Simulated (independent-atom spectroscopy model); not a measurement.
# Microprobe k-ratios of Sc₂Si₂O₇

Material: Sc₂Si₂O₇, density 3.299 g/cm³ (from a cell in the Crystallography Open Database). Simulated microprobe data: single-scattering Monte Carlo (8000 tracks, Dirac elastic cross sections, Joy-Luo stopping), k-ratios against notional pure-element standards, absorption on the way out, no fluorescence or Coster-Kronig feeding. H to Be give no line. Absorption of lines under 1 keV comes from tables that are poor there, so their k-ratios are uncertain by tens of per cent; lines near an edge of the matrix are ill-defined too.

Beam 15 keV at normal incidence, take-off angle 40°.

| line | mass share (%) | k-ratio | k / mass fraction | escaping fraction | mean depth (nm) |
| --- | --- | --- | --- | --- | --- |
| Sc Kα | 34.8 | 0.307 | 0.88 | 0.96 | 470 |
| Si Kα | 21.8 | 0.183 | 0.84 | 0.77 | 550 |
| O Kα | 43.4 | 0.104 | 0.24 | 0.15 | 600 |

Run: 0.77 s of CPU time on 1 thread of Intel(R) Xeon(R) Processor @ 2.60GHz (shared host), peak memory 0.87 GiB. The time includes the standards where they had not yet been cached.
